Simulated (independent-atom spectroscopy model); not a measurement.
**Ion backscattering of Y₅Sn₃**

Material: Y₅Sn₃, density 5.927 g/cm³ (from a cell in the Crystallography Open Database). Simulated ion backscattering from a thin film (Rutherford cross sections with L'Ecuyer screening, mean atomic weights, no energy loss or resonances); ideal resolution, and atoms about as light as the ion give no peak.

Conditions: 2.3 MeV ⁴He ions, scattering angle 165°.

```tsv
energy (keV)	assignment	relative intensity	kinematic factor	cross section (b/sr)
1927	Y	100.0	0.8377	1.53
2014	Sn	98.6	0.8758	2.51
```
